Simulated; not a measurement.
The cell whose phonons are given is a generated cell of P: the first start was made by placing the elements on the sites of a structure type, and the end was not matched to a known phase here, so it may be hypothetical. Known forms of P include space group No. 64.

Phonons of a relaxed structure of P by density-functional perturbation theory (low response-accuracy setting, no LO–TO term) at Γ and zone-boundary points with q components 0 or ½ of the primitive reciprocal vectors. Calculation: PBEsol (plane waves to 420 eV, PAW, scalar-relativistic). Γ-centred k-mesh 8×8×8, Fermi–Dirac smearing 0.05 eV. The values are rounded to 5 cm⁻¹; in metals and narrow-gap cells they move by 10 % and more with mesh and smearing.

```yaml
crystal:
  lattice:
    - [-3.25247, 3.25247, 3.25247]
    - [3.25247, -3.25247, 3.25247]
    - [3.25247, 3.25247, -3.25247]
  atoms:
    - { symbol: P, position: [0.29579, 0.29579, 0.29579] }
    - { symbol: P, position: [0.50000, 0.00000, 0.20421] }
    - { symbol: P, position: [0.00000, 0.20421, 0.50000] }
    - { symbol: P, position: [0.20421, 0.50000, 0.00000] }
    - { symbol: P, position: [0.70421, 0.70421, 0.70421] }
    - { symbol: P, position: [0.50000, 0.00000, 0.79579] }
    - { symbol: P, position: [0.00000, 0.79579, 0.50000] }
    - { symbol: P, position: [0.79579, 0.50000, 0.00000] }
```

Space group Ia-3 (No. 206), AFLOW prototype A_cI16_206_c (as in Si).

| q | wavenumbers (cm⁻¹; i marks imaginary) |
|---|---|
| Γ | 120i (×3), 0 (×3), 65 (×3), 110 (×3), 135 (×2), 195 (×3), 210 (×4), 240 (×3) |
| N (½, 0, 0) | 100i (×2), 65i (×2), 50i (×2), 40 (×2), 80 (×2), 125 (×2), 145 (×2), 175 (×2), 190 (×2), 215 (×2), 240 (×2), 255 (×2) |
| H (½, ½, ½) | 150i (×3), 95i (×2), 55i (×3), 100 (×3), 125 (×3), 210 (×3), 215 (×3), 250, 270 (×3) |

Question: What do these wavenumbers say about the structure?

Answer: It is dynamically unstable: imaginary modes at Γ (120i cm⁻¹), N (½, 0, 0) (100i cm⁻¹), H (½, ½, ½) (150i cm⁻¹).

Question: The atoms are displaced along the most unstable mode at H (½, ½, ½) (one member of a degenerate set) (largest move 0.15 Å) and cell and atoms are relaxed. What results?

Answer: The pattern moves P by 1.00 (largest amplitude of each element, relative to the largest of all) and lowers the symmetry to Pcca (No. 54) in a cell of 16 atoms. On relaxation it does not go back: it reaches Pcca (No. 54), 0.22 eV/atom below the parent; volume +26.6 %.

P is taken in the orthorhombic space group Pcca (No. 54), Pearson symbol oP16. Conventional cell: a = 6.496 Å, b = 8.303 Å, c = 6.461 Å, α = β = γ = 90.00°. P1 on 8f sees 3 P at 2.192–2.246 Å (trigonal pyramidal). P2 on 8f sees 3 P at 2.226–2.307 Å (trigonal pyramidal). (Neighbours: up to the widest gap in distance over summed covalent radii, below 1.35, at either atom.)

Question: The atoms are displaced along the most unstable mode at Γ (one member of a degenerate set) (largest move 0.15 Å) and cell and atoms are relaxed. What results?

Answer: The pattern moves P by 1.00 (largest amplitude of each element, relative to the largest of all) and lowers the symmetry to Iba2 (No. 45) in a cell of 8 atoms. On relaxation it does not go back: it reaches Pm-3m (No. 221), AFLOW prototype A_cP1_221_a (A_h), 0.39 eV/atom below the parent; volume -17.5 %.

P has the cubic space group Pm-3m (No. 221), Pearson symbol cP1. Cell: a = b = c = 2.421 Å, α = β = γ = 90.00°. P on 1b has 6 P at 2.421 Å (octahedral). (Neighbours: up to the widest gap in distance over summed covalent radii, below 1.35, at either atom.)

No spin polarisation in the result.
